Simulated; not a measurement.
ZrO₂ in space group Pnma (No. 62; Zr on 4c, O on 4c, O on 4c) at seven volumes, DFT-r²SCAN with PAW potentials, shape and atoms relaxed at each. One row is withheld.

| V (Å³/atom) | P (GPa) | gap on the k-mesh (eV) |
|---|---|---|
| 10.869 | 19.39 | 4.83 |
| 11.227 | 11.93 | 4.80 |
| 11.586 | 5.48 | 4.75 |
| 11.944 | 0.00 | 4.68 |
| 12.302 | -4.65 | 4.63 |
| 12.661 | -8.54 | 4.58 |
| 13.019 | ? | ? |

Question: Fit the shown pressures and predict the withheld one.

Answer: P = (3/2)B₀(x^(7/2) − x^(5/2))[1 + (3/4)(B′ − 4)(x − 1)] with x = (V₀/V)^(2/3). Least squares on the six rows gives V₀ = 11.946 Å³/atom, B₀ = 167 GPa, B′ = 4.35. At V = 13.019, x = 0.9443 and P = -11.92 GPa. The run itself gave -11.69 GPa.

Question: Do the same for the gap.

Answer: A parabola in y = ln(V/V₀) gives E_g = 4.69 + (-1.8)y + (-3)y² eV; at y = 0.0860 that is 4.51 eV. The run gave 4.51 eV.

The workflow started from a Materials Project entry (that database holds measured and hypothetical structures alike); the Crystallography Open Database copy checked does not list it. It is neither the phase usual at ambient conditions (space group No. 14) nor the high-pressure cotunnite phase, which has the same space group Pnma but is much denser. Symmetry was held in the r²SCAN relaxation; its stability against distortions is not shown here. No spin polarisation was allowed. Spin–orbit coupling is left out wherever it is not named.

Potentials: the later of the program's two PAW sets.
